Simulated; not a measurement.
KAcTe₂ in the NaFeO2-type structure

The computed numbers are results of PBE, scalar-relativistic (no spin polarisation) in a plane-wave PAW code at 600 eV, Γ-centred 6×6×6 mesh, 0.05 eV Gaussian smearing; PAW files: the program's generated set soft_2.

```yaml
crystal:
  lattice:
    - [2.42794, 1.40177, 8.25799]
    - [-2.42794, 1.40177, 8.25799]
    - [0.00000, -2.80354, 8.25799]
  atoms:
    - { symbol: K, position: [0.50000, 0.50000, 0.50000] }
    - { symbol: Ac, position: [0.00000, 0.00000, 0.00000] }
    - { symbol: Te, position: [0.25904, 0.25904, 0.25904] }
    - { symbol: Te, position: [0.74096, 0.74096, 0.74096] }
```

The structure was built from a prototype; whether the compound forms in it isn't claimed.

The cell is relaxed to zero pressure at this level.

The cell has space group R-3m (read at 0.01 Å). In it the stress is -0.01, -0.01, 0.01, 0.00, 0.00, 0.00 GPa and the largest force component 0.004 eV/Å. Each change below starts from this cell, without further relaxation. Stress is in GPa, positive in compression, in the order xx, yy, zz, yz, xz, xy; energies are counted from the cell above.

**Question.** What happens when atom 3 (Te) is moved by 0.08 Å along x?

**Answer.** The energy changes by 8.2 meV per cell, and the force on it along the shift is -0.206 eV/Å (−F/u = 2.57 eV/Å²). Stress: 0.03, 0.01, 0.05, 0.03, 0.31, 0.16. The gap on the mesh goes from 1.90 eV to 1.88 eV.
```
atom  Fx (eV/Å)      Fy      Fz
  K1      0.034  -0.003  -0.004
 Ac2      0.121   0.013   0.017
 Te3     -0.206  -0.011  -0.010
 Te4      0.051   0.001  -0.004
```
In a harmonic crystal the energy would rise by −½F·u = ½ × 2.57 × 0.08² eV = 8.2 meV, which matches.

**Question.** What happens when atom 4 (Te) is moved by 0.08 Å along z?

**Answer.** The energy changes by 12.2 meV per cell, and the force on it along the shift is -0.301 eV/Å (−F/u = 3.76 eV/Å²). Stress: -0.29, -0.29, -0.36, 0.00, 0.00, 0.00. The gap on the mesh goes from 1.90 eV to 1.85 eV.
```tsv
atom	Fx (eV/Å)	Fy	Fz
K1	0.000	0.000	0.017
Ac2	0.000	0.000	0.209
Te3	0.000	0.000	0.075
Te4	0.000	0.000	-0.301
```
In a harmonic crystal the energy would rise by −½F·u = ½ × 3.76 × 0.08² eV = 12.0 meV, which matches.

**Question.** What stress follows from an engineering strain of 1 % in yz, atoms carried along?

**Answer.** -0.10, 0.10, 0.02, -0.23, 0.00, 0.00 GPa; the energy changes by 1.2 meV per cell.
```tsv
atom	Fx (eV/Å)	Fy	Fz
K1	0.000	0.000	0.000
Ac2	0.000	0.000	0.000
Te3	0.000	0.041	0.003
Te4	0.000	-0.041	-0.003
```
The change of the stress over the strain gives a clamped-atom stiffness of about 23 GPa for this component.
In a harmonic crystal the energy would rise by V(½Cε² − σ₀ε), with σ₀ the stress of the unstrained cell, = 1.2 meV, which matches.

**Question.** What stress follows from an engineering strain of -1 % in xx, atoms carried along?

**Answer.** 0.57, 0.18, 0.24, 0.10, 0.00, 0.00 GPa; the energy changes by 2.9 meV per cell. The gap on the mesh goes from 1.90 eV to 1.86 eV.
```
atom  Fx (eV/Å)      Fy      Fz
  K1      0.000   0.000   0.000
 Ac2      0.000   0.000   0.000
 Te3      0.000  -0.022  -0.039
 Te4      0.000   0.022   0.039
```
The change of the stress over the strain gives a clamped-atom stiffness of about 58 GPa for this component, a secant value that lies under the elastic constant in tension and over it in compression, by several per cent for each per cent of strain.
In a harmonic crystal the energy would rise by V(½Cε² − σ₀ε), with σ₀ the stress of the unstrained cell, = 3.0 meV, which matches.

**Question.** All atoms and the cell are disturbed at random:
```xyz
4
Lattice="2.4320 1.4695 8.2806 -2.3934 1.5129 8.2619 0.0569 -2.7367 8.2295" Properties=species:S:1:pos:R:3 pbc="T T T"
K     0.1133    0.1149   12.3662
Ac    0.0871    0.0502   -0.0134
Te    0.0184    0.0317    6.5219
Te   -0.0755    0.1718   18.2833
```
Give the energy change, the stress and the forces.

**Answer.** 137.7 meV per cell; stress 1.11, 1.15, 1.23, -0.23, 0.77, 0.64 GPa. The gap on the mesh goes from 1.90 eV to 2.02 eV.
| atom | Fx (eV/Å) | Fy | Fz |
| --- | --- | --- | --- |
| K1 | -0.093 | 0.006 | 0.032 |
| Ac2 | -0.634 | -0.441 | 0.008 |
| Te3 | 0.064 | 0.284 | -0.536 |
| Te4 | 0.662 | 0.151 | 0.496 |

**Question.** All atoms and the cell are disturbed at random:
```
CELL_PARAMETERS angstrom
2.31864 1.36706 8.28446
-2.52191 1.37579 8.34274
-0.09408 -2.86600 8.33450
ATOMIC_POSITIONS crystal
K 0.49496 0.49509 0.50968
Ac 0.99654 0.00696 0.99429
Te 0.26140 0.26242 0.24823
Te 0.74710 0.73553 0.74780
```
Give the energy change, the stress and the forces.

**Answer.** 40.3 meV per cell; stress -0.28, -0.96, -0.79, 0.47, 0.49, 0.25 GPa. The gap on the mesh goes from 1.90 eV to 1.80 eV.
| atom | Fx (eV/Å) | Fy | Fz |
| --- | --- | --- | --- |
| K1 | 0.019 | 0.052 | -0.012 |
| Ac2 | 0.117 | 0.000 | 0.174 |
| Te3 | -0.118 | -0.148 | 0.202 |
| Te4 | -0.018 | 0.096 | -0.363 |

Kohn–Sham gaps of semilocal functionals lie under measured ones, often by a third or more. These numbers lack spin–orbit coupling.

Run times: 7 timed runs behind this (PBE single point; inputs of 4 atoms) took 17 to 66 s of wall time each (median 52 s), on 2 threads of Arm Neoverse V2. Launch command: `dft run input.yaml --threads 2 --pin off --max-ram 3072MiB --backend cpu --events-out ev --progress --plain --runs-dir out`. The hosts were shared, and the program was a development build.
